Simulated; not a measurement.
CaO in space group P4/nmm (No. 129; Ca on 2c, O on 2a) at seven volumes, DFT-PBEsol with PAW potentials, shape and atoms relaxed at each. One row is withheld.

| V (Å³/atom) | P (GPa) | gap on the k-mesh (eV) |
|---|---|---|
| 12.564 | 4.38 | 4.07 |
| 12.978 | 2.52 | 3.91 |
| 13.392 | 1.08 | 3.60 |
| 13.806 | 0.00 | 3.30 |
| 14.220 | ? | ? |
| 14.635 | -1.38 | 2.77 |
| 15.049 | -1.80 | 2.55 |

Question: Fit the shown pressures and predict the withheld one.

Answer: P = (3/2)B₀(x^(7/2) − x^(5/2))[1 + (3/4)(B′ − 4)(x − 1)] with x = (V₀/V)^(2/3). Least squares on the six rows gives V₀ = 13.807 Å³/atom, B₀ = 31.1 GPa, B′ = 8.86. At V = 14.220, x = 0.9805 and P = -0.80 GPa. The run itself gave -0.78 GPa.

Question: Do the same for the gap.

Answer: A parabola in y = ln(V/V₀) gives E_g = 3.33 + (-8.8)y + (-6)y² eV; at y = 0.0295 that is 3.06 eV. The run gave 3.02 eV, so one smooth curve does not hold; the edges may move to other bands or points.

The start of the workflow was typed in or built on a structure type; neither database checked (COD, Materials Project) lists it. It is not the phase usual at ambient conditions (space group No. 225). The cell was relaxed with PBEsol under the symmetry of its start. At this level the phase is dynamically unstable (imaginary phonons). The volume moved by -18 % from the start of the relaxation.

Potentials: the earlier of the program's two PAW sets. The files were generated under PBE; for other functionals the program regenerates the frozen cores, and for LDA and PBEsol the local potential too.
